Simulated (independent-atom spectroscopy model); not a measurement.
Model calculation of the specular X-ray reflectivity by Parratt recursion with Névot-Croce roughness and Henke factors; no beam divergence or background; θ is the grazing angle of incidence, not 2θ. Photon energy 6930.3 eV (λ = 1.7890 Å).

Question: A film of MoSe₂ lies on SiO₂ (density 2.2 g/cm³, roughness 0.2 nm). What thickness, density and surface roughness give this curve?

(θ (°), log₁₀ R): (0.080, -0.01), (0.110, -0.02), (0.140, -0.02), (0.170, -0.03), (0.200, -0.03), (0.230, -0.04), (0.260, -0.05), (0.290, -0.06), (0.320, -0.07), (0.350, -0.10), (0.380, -0.17), (0.410, -0.53), (0.440, -0.70), (0.470, -1.05), (0.500, -1.43), (0.530, -1.14), (0.560, -1.52), (0.590, -2.10), (0.620, -1.59), (0.650, -1.63), (0.680, -2.21), (0.710, -2.39), (0.740, -1.93), (0.770, -1.99), (0.800, -2.55), (0.830, -2.82), (0.860, -2.28), (0.890, -2.25), (0.920, -2.67), (0.950, -3.34), (0.980, -2.67), (1.010, -2.48), (1.040, -2.73), (1.070, -3.52), (1.100, -3.16), (1.130, -2.75), (1.160, -2.81), (1.190, -3.32), (1.220, -3.85), (1.250, -3.12), (1.280, -2.95), (1.310, -3.20), (1.340, -4.05), (1.370, -3.66), (1.400, -3.20), (1.430, -3.21), (1.460, -3.68), (1.490, -4.49), (1.520, -3.60), (1.550, -3.35)

Answer: The curve was made with thickness 35.8 nm, density 6.42 g/cm³ and roughness 0.39 nm. In a fit the fringe spacing fixes the thickness, the fringe contrast, and the critical angle where the film's is the higher one, the density, and the decay at high angle the roughness. Three successive clear minima on this grid, from 1.22° to 1.49°, give λ/(2Δsin θ) ≈ 38 nm without a refraction correction.
